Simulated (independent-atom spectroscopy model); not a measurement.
Gd₂MnCoO₆: microprobe k-ratios

Material: Gd₂MnCoO₆, density 7.663 g/cm³ (from a DFT-relaxed cell). k-ratios are calculated against notional pure-element standards by Monte Carlo with 8000 tracks; absorption is included, secondary fluorescence is not, and H to Be give no line. Absorption of lines under 1 keV comes from tables that are poor there, so their k-ratios are uncertain by tens of per cent; lines near an edge of the matrix are ill-defined too.

Input settings:

```yaml
task: "epma"
elements: ["Gd", "Mn", "Co", "O"]
counts: [2, 1, 1, 6]
density: 7.663   # g/cm^3
beam_energy: 15.0   # keV
take_off_angle: 40   # deg
```

Beam 15 keV at normal incidence, take-off angle 40°.

```tsv
line	mass share (%)	k-ratio	k / mass fraction	escaping fraction	mean depth (nm)
Gd Lα	60.0	0.521	0.87	0.97	170
Mn Kα	10.5	0.109	1.04	0.97	180
Co Kα	11.2	0.117	1.04	0.97	160
O Kα	18.3	0.121	0.66	0.34	250
```

Run: 0.78 s of CPU time on 1 thread of Intel(R) Xeon(R) Processor @ 2.60GHz (shared host), peak memory 0.87 GiB. The time includes the standards where they had not yet been cached.
